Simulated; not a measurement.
GaInTe3:
```
CELL_PARAMETERS angstrom
      4.23122     0.00000     0.00000
     -2.11561     3.66434     0.00000
      0.00000     0.00000    40.00000
ATOMIC_POSITIONS crystal
  Te 0.66667 0.33333 0.41186
  Ga 0.00000 0.00000 0.44139
  Te 0.00000 0.00000 0.50493
  In 0.33333 0.66667 0.55062
  Te 0.66667 0.33333 0.58814
```
The layer is periodic in x and y and isolated along z.

Relaxed with r²SCAN+D4. Special points in fractions of this cell's reciprocal vectors: Γ (0.000, 0.000, 0.000); M (0.500, 0.000, 0.000); K (0.333, 0.333, 0.000).

### Question
List the band energies nearest the valence-band maximum at these points for plane-wave PAW r²SCAN+D4.

### Answer
In eV from the valence-band maximum; about four levels below and three above (degenerate sets whole), none deeper than 8.9 eV; points with the same levels are listed once.

```json
[
 {"k": "Γ", "below": "-0.37 -0.37 -0.09 -0.09", "above": "0.52 2.07 3.33 3.33"},
 {"k": "M", "below": "-2.23 -1.91 -1.16 -0.31", "above": "0.78 1.18 2.59"},
 {"k": "K", "below": "-2.71 -2.31 -1.99 -0.66", "above": "1.60 1.96 3.74"}
]
```

Space group P3m1 (polar In2Se3 (zinc-blende-like, planes Te-Ga-Te-In-Te)-type). The layer was typed in or built on a layer type; whether it exists free-standing was not checked. The cell was relaxed with r²SCAN+D4 under the symmetry of its start; whether a distortion lowers the energy is not shown. Spin–orbit coupling is left out wherever it is not named.

Potentials: the later of the program's two PAW sets.
